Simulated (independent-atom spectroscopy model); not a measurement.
# X-ray fluorescence of CsSmW₂O₈

Material: CsSmW₂O₈, density 7.381 g/cm³ (from a DFT-relaxed cell). Calculated with the Sherman equation for a thick sample under monochromatic light: primary fluorescence only, ideal detector. Only a fixed set of main lines is modelled (Kα, Kβ; from Sc Lℓ, Lη, Lα, Lβ1-4,6,15, Lγ1-3; from Gd Mα and Mβ, which are rough), and Siegbahn partners within 80 eV are merged at their weighted mean. Lines under 1 keV or 0.3 % are left out.

Conditions: 30 keV photons, incidence 30°, take-off 60° from the surface.

```
energy (keV)  assignment  relative intensity  depth (μm)
       1.773     W Mα1,2                 1.9        0.58
       1.834        W Mβ                0.61        0.53
       4.285    Cs Lα1,2                 1.9         2.0
       4.620      Cs Lβ1                 1.4         2.4
       4.690    Cs Lβ3,4                 1.2         2.5
       4.935   Cs Lβ2,15                0.41         2.9
       5.549    Cs Lγ2,3                0.32         2.9
       5.633    Sm Lα1,2                 7.3         3.0
       6.196      Sm Lβ4                 1.4         3.6
       6.206      Sm Lβ1                 5.5         3.6
       6.317      Sm Lβ3                 2.2         3.8
       6.587   Sm Lβ2,15                 1.7         4.1
       7.183      Sm Lγ1                 1.1         4.2
       7.387        W Lℓ                 3.7         4.1
       7.482    Sm Lγ2,3                 1.0         4.3
       8.391     W Lα1,2               100.0         5.3
       8.724        W Lη                 2.0         5.8
       9.525       W Lβ4                17.1         7.0
       9.612       W Lβ6                 1.5         7.1
       9.672       W Lβ1                95.1         7.2
       9.819       W Lβ3                22.9         7.4
       9.960    W Lβ2,15                25.8         7.7
      11.285       W Lγ1                17.1         7.0
      11.646     W Lγ2,3                 8.8         6.3
```

The depth is the 1/e sampling depth of each line in this geometry.

No peak is listed for O: its lines are not excited, lie outside the range or fall under the cut.
